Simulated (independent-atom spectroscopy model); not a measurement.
**MgH₂Se₂O₆: photoelectron survey**

Material: MgH₂Se₂O₆, density 3.316 g/cm³ (from a DFT-relaxed cell). Peak areas are calculated for a homogeneous solid (computed cross sections, dipole angular factors, TPP-2M paths, tabulated binding energies of the elements, no chemical shifts). The TPP-2M gap parameter is set to 0, which shortens the paths if the solid is an insulator. Listed are full shells bound by more than 14 eV, with kinetic energy above 150 eV and area above 1 % of the strongest (a doublet is listed only if both partners pass the cuts on binding and kinetic energy, and then whole if its stronger partner passes 1 %); Auger lines and the 2s levels of N, O and F are left out, and shallow levels are bands in real solids.

Conditions: photon energy 1486.7 eV, 90° between source and analyser.

| binding energy (eV) | assignment | relative intensity |
| --- | --- | --- |
| 49.3 | Mg 2p | 2.1 |
| 54.6 | Se 3d5/2 | 17.8 |
| 55.5 | Se 3d3/2 | 12.3 |
| 88.6 | Mg 2s | 4.4 |
| 160.7 | Se 3p3/2 | 41.1 |
| 166.5 | Se 3p1/2 | 21.2 |
| 229.6 | Se 3s | 20.3 |
| 532.0 | O 1s | 100.0 |
| 1303.0 | Mg 1s | 21.8 |

No peak is listed for H: its lines are not excited, lie outside the range or fall under the cut.
